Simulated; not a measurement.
# Relaxation: BaCrF6

Run with:

```bash
dft run input.yaml --threads 2 --pin off --max-ram 4096MiB --backend cpu --events-out ev --progress --plain --runs-dir out
```

input.yaml:

```yaml
crystal:
  lattice:
    - [3.566631, 2.071499, 2.51464]
    - [-3.639687, 2.259821, 2.4597]
    - [0.126564, -4.315452, 2.47306]
  atoms:
    - { symbol: Ba, position: [0.535469, 0.507975, 0.530203] }
    - { symbol: F, position: [0.244025, 0.875916, 0.265595] }
    - { symbol: F, position: [0.246003, 0.260246, 0.898063] }
    - { symbol: F, position: [0.905672, 0.255956, 0.251039] }
    - { symbol: F, position: [0.731771, 0.044422, 0.760089] }
    - { symbol: F, position: [0.078824, 0.723578, 0.739102] }
    - { symbol: F, position: [0.734574, 0.717671, 0.08589] }
    - { symbol: Cr, position: [0.986683, 0.999051, 0.990519] }
kpoints:
  mp_grid: { grid: [4, 4, 4], shift: [0.5, 0.0, 0.5] }
magnetization:
  spin_polarized: true
scf:
  occupations: { method: fermi_dirac }
  lower_state_search: "off"
hamiltonian:
  pseudopotentials: { kind: paw }
  xc: pbe
  hubbard:
    projectors: all-electron-ortho-atomic
    sites: [{ species: Cr, l: d, u_eff: 6.42 }]
basis:
  ecutwfc: 420
  fft_grid_basis: typed
relax:
  max_steps: 60
  cell: { p_target: 0.0 }
output:
  forces: true
  stress: true
  eigenvalues: true
  populations: true
  elf: true
  write_potential: true
  volumetric_format: npy
  dos:
    e_range: [-12, 8]
    de: 0.05
    projected: { site_lists: { Ba: [Ba], Cr: [Cr], F: [F] } }
  write_density: true
  bader: false
checkpoint:
  read: saved_state
```

Origin of the cell: a strained cell with displaced atoms, so it need not be a known compound.

The smearing width isn't typed, so it takes its default of 0.1 eV.

The saved state is a converged single point of the same cell, with its larger moments on Cr8 up.

Steps («new basis» is an SCF on plane waves selected anew at the same cell):

```
step  ΔF (meV/atom)  max force component (eV/Å)  P (GPa)  volume (Å³)  SCF iterations   step was
   1            0.0                       4.743     6.30       115.86              14   accepted
   2          -76.1                       2.615     1.95       117.71              28   accepted
   3         -102.1                       0.464     1.54       113.52              28   accepted
   4         -108.1                       0.172    -0.39       117.05              32   accepted
   5         -108.7                       0.123    -0.18       116.58              14   accepted
   6         -109.6                       0.054     0.03       116.43              17   accepted
   7         -109.7                       0.053     0.01       116.52              16   accepted
   8         -109.7                       0.039    -0.10       116.67              22   accepted
   9         -109.6                       0.145     0.43       116.49              17   rejected
  10         -109.8                       0.010     0.00       116.54              31   accepted
  11         -109.8                       0.009     0.00       116.66              25   accepted
  12         -109.8                       0.007     0.03       116.63              20   accepted
  13         -109.8                       0.006    -0.02       116.67              23   accepted
  14         -111.8                       0.006     0.23       116.67              21  new basis
  15         -111.9                       0.032    -0.05       117.17              11   accepted
  16         -112.0                       0.020     0.01       117.19              19   accepted
  17         -111.8                       0.053    -0.05       117.29              22   rejected
  18         -112.0                       0.022     0.00       117.21              25   accepted
  19         -112.0                       0.018     0.01       117.16              23   rejected
  20         -112.0                       0.006     0.00       117.20              25   accepted
  21         -112.3                       0.006     0.02       117.20              12  new basis
  22         -112.3                       0.003     0.01       117.23              19   accepted
  23         -112.3                       0.003     0.01       117.23              18  new basis
  24         -112.3                       0.003    -0.01       117.27              12   accepted
  25         -112.3                       0.003    -0.01       117.27               7  new basis
```

Before:

Space group P1 (No. 1); the run's cell has a = 4.831 Å, b = 4.940 Å, c = 4.975 Å, α = 99.67°, β = 95.42°, γ = 95.08°. Shortest distances: Cr–F 1.66 Å, F–F 2.40 Å, Ba–F 2.64 Å, Ba–Cr 3.48 Å.

After:

Space group C2/m (No. 12); the run's cell has a = 4.988 Å, b = 4.991 Å, c = 4.884 Å, α = 98.36°, β = 98.31°, γ = 98.49°. Shortest distances: Cr–F 1.84 Å, F–F 2.56 Å, Ba–F 2.81 Å.

```yaml
crystal:
  lattice:
    - [3.77880, 2.17109, 2.42695]
    - [-3.78065, 2.17198, 2.42864]
    - [0.00302, -4.27278, 2.36668]
  atoms:
    - { symbol: Ba, position: [0.49535, 0.48560, 0.50253] }
    - { symbol: F, position: [0.26039, 0.91250, 0.27243] }
    - { symbol: F, position: [0.26624, 0.25623, 0.92736] }
    - { symbol: F, position: [0.92192, 0.25089, 0.27232] }
    - { symbol: F, position: [0.73039, 0.05870, 0.73270] }
    - { symbol: F, position: [0.06884, 0.72030, 0.73286] }
    - { symbol: F, position: [0.72452, 0.71498, 0.07774] }
    - { symbol: Cr, position: [0.99538, 0.98561, 0.00256] }
```

| Property | Result |
| --- | --- |
| Free energy lowered by | 112.3 meV/atom |
| Volume change | 1.21 % |
| Final pressure | -0.01 GPa |
| Relaxation steps listed | 25 |
| Gap on the mesh | 1.79 eV |
| Site moments at the end (small spheres, which read low) | Cr8 +1.7 μB |
| Total moment | 2.00 μB |

Caveats: the magnetic state was chosen at the start cell and may not be the lowest after relaxing.

It ran for 15 min on 2 threads of Intel(R) Xeon(R) Platinum 8375C CPU @ 2.90GHz (Ice Lake) (shared host), peak memory 0.69 GiB, from a saved density.
